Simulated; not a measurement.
A run. Input:

Input:
```yaml
crystal:
  lattice:
    - [3.2432684967, -5.8891672889, 0.0]
    - [3.2432684967, 5.8891672889, 0.0]
    - [0.0, 0.0, 6.5209869399]
  atoms:
    - { symbol: Sn, position: [0.4672847116, 0.2063562122, 0.8329283649] }
    - { symbol: Sn, position: [0.5327152884, 0.7936437878, 0.8329283649] }
    - { symbol: Sn, position: [0.2063562122, 0.4672847116, 0.1670716351] }
    - { symbol: Sn, position: [0.7936437878, 0.5327152884, 0.1670716351] }
    - { symbol: Sn, position: [0.0327152884, 0.2936437878, 0.6670716351] }
    - { symbol: Sn, position: [0.9672847116, 0.7063562122, 0.6670716351] }
    - { symbol: Sn, position: [0.2936437878, 0.0327152884, 0.3329283649] }
    - { symbol: Sn, position: [0.7063562122, 0.9672847116, 0.3329283649] }
    - { symbol: Au, position: [0.0, 0.0, 0.0] }
    - { symbol: Au, position: [0.5, 0.5, 0.5] }
kpoints:
  mp_grid: { grid: [7, 7, 7] }
basis: { xc_grid: 2 }
hamiltonian:
  xc: pbesol
  pseudopotentials: { kind: paw }
scf:
  occupations: { method: gaussian, width: 0.1 }
relax:
  f_tol: 0.002
  max_steps: 60
  cell: { stress_tol: 0.008 }
output: { eigenvalues: true }
```

Output (shortened):

```
Pseudopotential: Sn, paw, valence charge 14
Pseudopotential: Au, paw, valence charge 19
Functional definition: PBEsol
Crystal: 10 atoms, lattice volume = 249.104 Å³
Basis set: ecut = 420 eV, 4861 PW (Γ), exchange–correlation on 90×90×90 points (8 copies of the dense FFT grid, shifted against one another)
Bands: 90, of which v1, the nominal top of the filled ones, is band 75 counted from 1 (74 counted from 0)
Symmetry: 8 space group operations
Space group: Ccce (ITA 68), of the structure as read, at distance tolerance 6.3e-5 Å
k-points: 64 of 343
SCF 1 converged in 7 iterations: F = -73613.498654 eV  dr2 = 4.41e-8
relax step   1: F+E_penalty+E_count = -73613.49865403 eV  Δ(F+E_penalty+E_count) = +0.000e0 eV  max|allowed force component| = 1.577e-2 eV/Å  Δτ_max = 0.0000 Å  P = +0.016 GPa  Ω = 249.104 Å³  (7 SCF iters, dr2 threshold 1.00e-7 eV, accepted)
Crystal: 10 atoms, lattice volume = 248.706 Å³
Basis set: ecut = 420 eV, 4845 PW (Γ), exchange–correlation on 90×90×90 points (8 copies of the dense FFT grid, shifted against one another)
SCF 2 converged in 5 iterations: F = -73613.505074 eV  dr2 = 2.05e-7
relax step   2: F+E_penalty+E_count = -73613.50507436 eV  Δ(F+E_penalty+E_count) = -6.420e-3 eV  max|allowed force component| = 1.605e-2 eV/Å  Δτ_max = 0.0065 Å  P = +0.041 GPa  Ω = 248.706 Å³  energy of the carried Pulay correction = +1.023e-4 eV  (5 SCF …
Crystal: 10 atoms, lattice volume = 248.897 Å³
Basis set: ecut = 420 eV, 4837 PW (Γ), exchange–correlation on 90×90×90 points (8 copies of the dense FFT grid, shifted against one another)
SCF 3 converged in 7 iterations: F = -73613.505936 eV  dr2 = 3.42e-9
relax step   3: F+E_penalty+E_count = -73613.50593551 eV  Δ(F+E_penalty+E_count) = -8.612e-4 eV  max|allowed force component| = 1.811e-2 eV/Å  Δτ_max = 0.0112 Å  P = +0.007 GPa  Ω = 248.897 Å³  energy of the carried Pulay correction = +5.311e-5 eV  (7 SCF …
Crystal: 10 atoms, lattice volume = 248.954 Å³
SCF 4 converged in 6 iterations: F = -73613.506178 eV  dr2 = 1.22e-8
relax step   4: F+E_penalty+E_count = -73613.50617817 eV  Δ(F+E_penalty+E_count) = -2.427e-4 eV  max|allowed force component| = 4.588e-3 eV/Å  Δτ_max = 0.0040 Å  P = -0.040 GPa  Ω = 248.954 Å³  energy of the carried Pulay correction = +3.843e-5 eV  (6 SCF …
Crystal: 10 atoms, lattice volume = 248.834 Å³
SCF 5 converged in 5 iterations: F = -73613.506235 eV  dr2 = 2.62e-9
relax step   5: F+E_penalty+E_count = -73613.50623500 eV  Δ(F+E_penalty+E_count) = -5.683e-5 eV  max|allowed force component| = 8.630e-5 eV/Å  Δτ_max = 0.0006 Å  P = +0.001 GPa  Ω = 248.834 Å³  energy of the carried Pulay correction = +6.935e-5 eV  (5 SCF …
Crystal: 10 atoms, lattice volume = 248.834 Å³
SCF 6 converged in 6 iterations: F = -73613.506204 eV  dr2 = 2.45e-12
relax step   6: F+E_penalty+E_count = -73613.50620354 eV  Δ(F+E_penalty+E_count) = +3.146e-5 eV  max|allowed force component| = 1.087e-4 eV/Å  Δτ_max = 0.0000 Å  P = +0.000 GPa  Ω = 248.834 Å³  stress off target by 1.18e-3 GPa  SCF on the basis re-selected at …
SCF converged after 6 iterations
Stability not checked: this state was not tested for a lower state beside it, because too few of the mixer's solves of this state at the end of the SCF gave a …
Free energy (F): -73613.506204 eV
Harris-Foulkes:  -73613.506204 eV  (|F-HF|=4.37e-11)
Internal energy: -73613.483379 eV  (E = F + TS)
E sigma→0 (E₀):  -73613.494791 eV
Entropy (-TS):   -0.022824 eV (-2.282 meV/atom)
Fermi energy:    12.317389 eV
--- Per-component energies (eV) ---
  E_band       = -1261.502445
  E_kinetic    = 2705.668284
  E_local      = -11847.737708  (includes V_loc(G=0)·N_el)
  E_nonlocal   = -94.908825
  E_hartree    = 6429.891477
  E_xc         = -3491.969341
  E_vxc        = -1330.373732  (∫ρ·V_xc dr)
  E_paw        = -51645.043715  (= ΣΔE_a)
  E_vpaw       = -3553.936006  (= ΣTr[D̂ρ^β])
  E_aug_tail   = 0.002697  (compensation charges beyond the density's cutoff)
  E_ewald      = -15672.283925
  E_core_change = 2.897676  (= ΣΔE_core)
  E_smearing   = -0.022824  (= −TS)
  E_closure    =  0.000000  (closes the sum)
  Σ components = -73613.506204   (vs F -73613.506204, Δ=0.00e0)
--- Forces (eV/Å), atoms counted from 1 ---
  atom   1  Sn    -0.00000679     0.00002600     0.00010868
  atom   2  Sn     0.00000679    -0.00002600     0.00010868
  atom   3  Sn    -0.00000679    -0.00002600    -0.00010868
  atom   4  Sn     0.00000679     0.00002600    -0.00010868
  atom   5  Sn     0.00000679    -0.00002600    -0.00010868
  atom   6  Sn    -0.00000679     0.00002600    -0.00010868
  atom   7  Sn     0.00000679     0.00002600     0.00010868
  atom   8  Sn    -0.00000679    -0.00002600     0.00010868
  atom   9  Au     0.00000000     0.00000000     0.00000000
  atom  10  Au     0.00000000     0.00000000     0.00000000
  max |Σ_I F_I| component: 9.11e-18 eV/Å
--- Stress (GPa, compression-positive) ---
        0.001180       0.000000       0.000000
        0.000000      -0.000530       0.000000
        0.000000       0.000000       0.000452
  P = ⅓ Tr σ = 0.0004 GPa (0.004 kbar)
--- Band table (eV; the first three rows and the last of 64) ---
  k-point 0: bands = ["-94.2997", "-94.2997", "-45.7024", "-45.7023", "-45.6877", "-45.6876", "-45.6251", "-45.6250", "-9.3192", "-9.3187", "-9.2920", "-9.2663", "-9.2597", "-9.2587", "-9.2572", "-9.2436", "-9.2340", "-9.2339", "-9.2324", "-9.2307", …
  k-point 1: bands = ["-94.2997", "-94.2997", "-45.7024", "-45.7023", "-45.6877", "-45.6876", "-45.6251", "-45.6250", "-9.3198", "-9.3190", "-9.2896", "-9.2682", "-9.2639", "-9.2614", "-9.2556", "-9.2470", "-9.2405", "-9.2306", "-9.2283", "-9.2234", …
  k-point 2: bands = ["-94.2997", "-94.2997", "-45.7024", "-45.7023", "-45.6877", "-45.6876", "-45.6251", "-45.6250", "-9.3208", "-9.3198", "-9.2831", "-9.2725", "-9.2714", "-9.2641", "-9.2557", "-9.2533", "-9.2416", "-9.2275", "-9.2271", "-9.2121", …
  k-point 63: bands = ["-94.2997", "-94.2997", "-45.7024", "-45.7023", "-45.6877", "-45.6876", "-45.6251", "-45.6250", "-9.3092", "-9.3016", "-9.2837", "-9.2821", "-9.2518", "-9.2507", "-9.2369", "-9.2335", "-9.2267", "-9.2240", "-9.2154", "-9.2074", …
--- Relaxed structure (5 steps of the walk, 5 accepted, 1 SCFs on fresh bases) ---
  F+E_penalty+E_count = -73613.50620354 eV   max|allowed force component| = 1.087e-4 eV/Å   (the final SCF, on the basis selected at the relaxed cell)
  cell:  # Å, volume = 248.8341 Å³
    - [3.275686707422176, -5.8161809202136885, 0.0]
    - [3.275686707422176, 5.8161809202136885, 0.0]
    - [0.0, 0.0, 6.530397305484173]
  atoms:
    - { symbol: Sn, position: [0.4688472314293306, 0.2083923489515694, 0.8338304363307568] }
    - { symbol: Sn, position: [0.5311527685706693, 0.7916076510484306, 0.8338304363307568] }
    - { symbol: Sn, position: [0.2083923489515694, 0.4688472314293306, 0.16616956366924276] }
    - { symbol: Sn, position: [0.7916076510484306, 0.5311527685706693, 0.16616956366924276] }
    - { symbol: Sn, position: [0.03115276857066926, 0.29160765104843056, 0.666169563669243] }
    - { symbol: Sn, position: [0.9688472314293307, 0.7083923489515694, 0.666169563669243] }
    - { symbol: Sn, position: [0.29160765104843056, 0.03115276857066926, 0.33383043633075704] }
    - { symbol: Sn, position: [0.7083923489515694, 0.9688472314293307, 0.33383043633075704] }
    - { symbol: Au, position: [0.0, 0.0, 0.0] }
    - { symbol: Au, position: [0.49999999999999994, 0.49999999999999994, 0.49999999999999994] }
```

Cost: around 4 core-minutes (rough) on shared cores.

The workflow started from a Materials Project entry (that database holds measured and hypothetical structures alike); the Crystallography Open Database copy checked does not list it. COD files the formula under space group No. 41. Whether it is the stable phase at ambient conditions was not checked. The cell was relaxed with PBEsol under the symmetry of its start; its stability against distortions is not shown here. Spin–orbit coupling is left out wherever it is not named.

Potentials: the later of the program's two PAW sets.

The program is a plane-wave DFT code.
